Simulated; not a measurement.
Given:

CoC:
```
CoC
1.0
    0.00000     1.99140     1.99140
    1.99140     0.00000     1.99140
    1.99140     1.99140     0.00000
Co C
1 1
Direct
  0.00000   0.00000   0.00000
  0.50000   0.50000   0.50000
```
The run is spin-polarised; directions of the spins, atom by atom: ↑ 0.

This is the r²SCAN-relaxed structure.

### Question
All from plane-wave PAW r²SCAN, unless another level is named. Give the electronic character.

### Answer
metallic (no gap).

### Question
What about the formation energy from the elements (no fitted shifts)?

### Answer
0.86 eV/atom.

### Question
What about the density of states at the Fermi level?

### Answer
0.70 states/eV per atom (mean over ±0.08 eV).

Space group Fm-3m (rock salt). The start of the workflow was typed in or built on a structure type; neither database checked (COD, Materials Project) lists it. Its standing as an ambient phase is unchecked. Symmetry was held in the r²SCAN relaxation; its stability against distortions is not shown here. Magnetic state: ferromagnetic, the only order run, not a proven ground state. The cell computed holds one magnetic atom, so no antiferromagnetic order was within reach. Its formation energy is positive at this level, so the cell may be metastable or incomplete. Other orbital occupations within this spin state were not tried. The references are the lowest solids computed at this level, not always the standard phases.

Potentials: the earlier of the program's two PAW sets.
